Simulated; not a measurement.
A run. Input:

Input:
```yaml
crystal:
  lattice:
    - [7.8091168828, 0.0, 0.0]
    - [0.0, 3.8077447248, 0.0]
    - [-0.0309511976, 0.0, 7.8676855103]
  atoms:
    - { symbol: Cu, position: [0.0032919492, 0.0, 0.9900279789] }
    - { symbol: Au, position: [0.7722629968, 0.5, 0.9844701123] }
    - { symbol: Cu, position: [0.00701746, 0.5, 0.2514425051] }
    - { symbol: Au, position: [0.7728873813, 0.0, 0.251455067] }
    - { symbol: Au, position: [0.4962967759, 0.0, 0.9988339346] }
    - { symbol: Au, position: [0.2279271512, 0.5, 0.0005514916] }
    - { symbol: Au, position: [0.4909797407, 0.5, 0.2640730747] }
    - { symbol: Cu, position: [0.2334102621, 0.0, 0.2533541805] }
    - { symbol: Cu, position: [0.0025451072, 0.0, 0.5091281312] }
    - { symbol: Au, position: [0.7661554939, 0.5, 0.512342235] }
    - { symbol: Cu, position: [0.0054222559, 0.5, 0.7475432118] }
    - { symbol: Cu, position: [0.7643452723, 0.0, 0.7470046469] }
    - { symbol: Cu, position: [0.4953593395, 0.0, 0.5019862861] }
    - { symbol: Au, position: [0.2309517769, 0.5, 0.5011137032] }
    - { symbol: Au, position: [0.4950266598, 0.5, 0.7384625068] }
    - { symbol: Cu, position: [0.2361203772, 0.0, 0.7482109344] }
kpoints:
  mp_grid: { grid: [6, 11, 5] }
hamiltonian:
  xc: r2scan
  pseudopotentials: { paw: { folder: ./paw }, kind: paw }
scf:
  occupations: { method: gaussian, width: 0.1 }
relax:
  f_tol: 0.002
  max_steps: 60
  cell: { stress_tol: 0.015 }
output: { eigenvalues: true }
```

Output (shortened):

```
Pseudopotential: Cu, paw, valence charge 19
Pseudopotential: Au, paw, valence charge 19
Functional definition: r2SCAN
Crystal: 16 atoms, lattice volume = 233.947 Å³
Basis set: ecut = 500 eV, 5911 PW (Γ), exchange–correlation on 240×120×240 points (64 copies of the dense FFT grid, shifted against one another)
Bands: 183, of which v1, the nominal top of the filled ones, is band 152 counted from 1 (151 counted from 0)
Symmetry: 2 space group operations
Space group: Pm (ITA 6), of the structure as read, at distance tolerance 6.2e-5 Å
k-points: 96 of 330 (time reversal used)
SCF 1 converged in 24 iterations: F = -158371.582666 eV  dr2 = 7.21e-8
relax step   1: F+E_penalty+E_count = -158371.58266553 eV  Δ(F+E_penalty+E_count) = +0.000e0 eV  max|allowed force component| = 1.359e-2 eV/Å  Δτ_max = 0.0000 Å  P = +0.040 GPa  Ω = 233.947 Å³  (24 SCF iters, dr2 threshold 1.00e-7 eV, accepted)
Crystal: 16 atoms, lattice volume = 234.061 Å³
Basis set: ecut = 500 eV, 5909 PW (Γ), exchange–correlation on 240×120×240 points (64 copies of the dense FFT grid, shifted against one another)
SCF 2 converged in 10 iterations: F = -158371.582974 eV  dr2 = 8.19e-9
relax step   2: F+E_penalty+E_count = -158371.58297397 eV  Δ(F+E_penalty+E_count) = -3.084e-4 eV  max|allowed force component| = 1.221e-2 eV/Å  Δτ_max = 0.0025 Å  P = -0.032 GPa  Ω = 234.061 Å³  energy of the carried Pulay correction = -5.796e-5 eV  (10 SCF …
Crystal: 16 atoms, lattice volume = 233.950 Å³
SCF 3 converged in 10 iterations: F = -158371.583228 eV  dr2 = 2.51e-8
relax step   3: F+E_penalty+E_count = -158371.58322799 eV  Δ(F+E_penalty+E_count) = -2.540e-4 eV  max|allowed force component| = 5.633e-3 eV/Å  Δτ_max = 0.0021 Å  P = +0.044 GPa  Ω = 233.950 Å³  energy of the carried Pulay correction = -1.651e-6 eV  (10 SCF …
Crystal: 16 atoms, lattice volume = 234.019 Å³
Basis set: ecut = 500 eV, 5915 PW (Γ), exchange–correlation on 240×120×240 points (64 copies of the dense FFT grid, shifted against one another)
SCF 4 converged in 11 iterations: F = -158371.583220 eV  dr2 = 5.74e-9
relax step   4: F+E_penalty+E_count = -158371.58321958 eV  Δ(F+E_penalty+E_count) = +8.412e-6 eV  max|allowed force component| = 8.120e-4 eV/Å  Δτ_max = 0.0015 Å  P = -0.003 GPa  Ω = 234.019 Å³  energy of the carried Pulay correction = -3.676e-5 eV  (11 SCF …
Crystal: 16 atoms, lattice volume = 234.019 Å³
SCF 5 converged in 10 iterations: F = -158371.583273 eV  dr2 = 8.78e-12
relax step   5: F+E_penalty+E_count = -158371.58327254 eV  Δ(F+E_penalty+E_count) = -5.297e-5 eV  max|allowed force component| = 8.218e-4 eV/Å  Δτ_max = 0.0000 Å  P = -0.003 GPa  Ω = 234.019 Å³  stress off target by 5.86e-3 GPa  SCF on the basis re-selected …
SCF converged after 10 iterations
Free energy (F): -158371.583273 eV
Harris-Foulkes:  -158371.583273 eV  (|F-HF|=2.91e-11)
Internal energy: -158371.562461 eV  (E = F + TS)
E sigma→0 (E₀):  -158371.572867 eV
Entropy (-TS):   -0.020812 eV (-1.301 meV/atom)
Fermi energy:    18.485249 eV
--- Per-component energies (eV) ---
  E_band       = -4927.052917
  E_kinetic    = 6702.779150
  E_local      = -51891.963113  (includes V_loc(G=0)·N_el)
  E_nonlocal   = 8013.335170
  E_hartree    = 22358.165182
  E_xc         = -2143.223136
  E_vxc        = -3051.895900  (∫ρ·V_xc dr)
  E_paw        = -92721.293313  (= ΣΔE_a)
  E_vpaw       = -9622.044919  (= ΣTr[D̂ρ^β])
  E_aug_tail   = 0.004318  (compensation charges beyond the density's cutoff)
  E_vtau       = 206.401837  (kinetic-family band-sum trace: ∫τ·v_τ [+ j·A + Jᵃ·Aᵃ] dr)
  E_ewald      = -48685.546280
  E_core_change = -3.820438  (= ΣΔE_core)
  E_smearing   = -0.020812  (= −TS)
  E_closure    =  0.000000  (closes the sum)
  Σ components = -158371.583273   (vs F -158371.583273, Δ=0.00e0)
--- Forces (eV/Å), atoms counted from 1 ---
  atom   1  Cu    -0.00015235     0.00000000     0.00030948
  atom   2  Au     0.00002061     0.00000000     0.00034019
  atom   3  Cu    -0.00027343     0.00000000     0.00021617
  atom   4  Au     0.00082192     0.00000000    -0.00014473
  atom   5  Au     0.00004052     0.00000000    -0.00041530
  atom   6  Au    -0.00019654     0.00000000     0.00010796
  atom   7  Au    -0.00019136     0.00000000     0.00034059
  atom   8  Cu     0.00007393     0.00000000    -0.00013929
  atom   9  Cu     0.00001937     0.00000000     0.00011331
  atom  10  Au    -0.00021931     0.00000000    -0.00041241
  atom  11  Cu     0.00004790     0.00000000    -0.00013377
  atom  12  Cu    -0.00024150     0.00000000     0.00022406
  atom  13  Cu    -0.00042112     0.00000000     0.00034021
  atom  14  Au     0.00061743     0.00000000     0.00004861
  atom  15  Au    -0.00011331     0.00000000    -0.00045547
  atom  16  Cu     0.00016917     0.00000000    -0.00033984
  max |Σ_I F_I| component: 1.94e-6 eV/Å
--- Stress (GPa, compression-positive) ---
        0.000296       0.000000       0.001276
        0.000000      -0.002493       0.000000
        0.001276       0.000000      -0.005596
  P = ⅓ Tr σ = -0.0026 GPa (-0.026 kbar)
--- Band table (eV; the first three rows and the last of 96) ---
  k-point 0: bands = ["-97.8055", "-97.7641", "-97.7430", "-97.7335", "-97.6876", "-97.6748", "-97.6441", "-97.6147", "-89.7161", "-89.6800", "-89.6510", "-89.6315", "-89.5044", "-89.4769", "-89.4374", "-89.4056", "-53.6483", "-53.6434", "-53.6364", …
  k-point 1: bands = ["-97.8055", "-97.7641", "-97.7430", "-97.7335", "-97.6876", "-97.6748", "-97.6441", "-97.6147", "-89.7161", "-89.6800", "-89.6510", "-89.6315", "-89.5044", "-89.4769", "-89.4374", "-89.4056", "-53.6483", "-53.6434", "-53.6364", …
  k-point 2: bands = ["-97.8055", "-97.7641", "-97.7430", "-97.7335", "-97.6876", "-97.6748", "-97.6441", "-97.6147", "-89.7161", "-89.6800", "-89.6510", "-89.6315", "-89.5044", "-89.4769", "-89.4374", "-89.4056", "-53.6483", "-53.6433", "-53.6364", …
  k-point 95: bands = ["-97.8054", "-97.7641", "-97.7429", "-97.7335", "-97.6876", "-97.6748", "-97.6441", "-97.6147", "-89.7160", "-89.6799", "-89.6509", "-89.6314", "-89.5043", "-89.4769", "-89.4371", "-89.4061", "-53.6493", "-53.6441", "-53.6373", …
--- Relaxed structure (4 steps of the walk, 4 accepted, 1 SCFs on fresh bases) ---
  F+E_penalty+E_count = -158371.58327254 eV   max|allowed force component| = 8.218e-4 eV/Å   (the final SCF, on the basis selected at the relaxed cell)
  cell:  # Å, volume = 234.0193 Å³
    - [7.824808015393889, -2.941862921400821e-19, -0.0013248972756596175]
    - [-1.434459643538106e-19, 3.8119398508264166, -2.3620483311067214e-18]
    - [-0.032348222975283246, -4.879374786833927e-18, 7.845710759828214]
  atoms:
    - { symbol: Cu, position: [0.0034184897892123606, 0.0, 0.9898580811213885] }
    - { symbol: Au, position: [0.7720733024059776, 0.5, 0.984210123507481] }
    - { symbol: Cu, position: [0.006657013250362387, 0.5, 0.2512776784993685] }
    - { symbol: Au, position: [0.7731792750190081, 0.0, 0.25133993392725174] }
    - { symbol: Au, position: [0.49617615947995297, 0.0, 0.9989873724925619] }
    - { symbol: Au, position: [0.2281832864273632, 0.5, 0.0006901671829705118] }
    - { symbol: Au, position: [0.4911901517480813, 0.5, 0.26436939016971295] }
    - { symbol: Cu, position: [0.23306601893170953, 0.0, 0.25323894620734433] }
    - { symbol: Cu, position: [0.0026521180827533746, 0.0, 0.5092507170972067] }
    - { symbol: Au, position: [0.7661056941689984, 0.5, 0.5125084426288904] }
    - { symbol: Cu, position: [0.005511374826866746, 0.5, 0.7475983601210721] }
    - { symbol: Cu, position: [0.7643722309691049, 0.0, 0.746938214420604] }
    - { symbol: Cu, position: [0.495438762474425, 0.0, 0.5021461659040576] }
    - { symbol: Au, position: [0.2309524322763817, 0.5, 0.50097178622738] }
    - { symbol: Au, position: [0.4949183456675743, 0.5, 0.7383461332326224] }
    - { symbol: Cu, position: [0.23610534438222835, 0.0, 0.7482684873600891] }
```

Cost: very roughly 110 core-minutes on shared cores.

The start of the workflow was typed in or built on a structure type; neither database checked (COD, Materials Project) lists it. It is not the phase usual at ambient conditions (space group No. 123). Symmetry was held in the r²SCAN relaxation; its stability against distortions is not shown here. No spin polarisation was allowed. Spin–orbit coupling is left out wherever it is not named.

Potentials: the earlier of the program's two PAW sets. The files were generated under PBE; for other functionals the program regenerates the frozen cores, and for LDA and PBEsol the local potential too.

The program is a plane-wave DFT code.
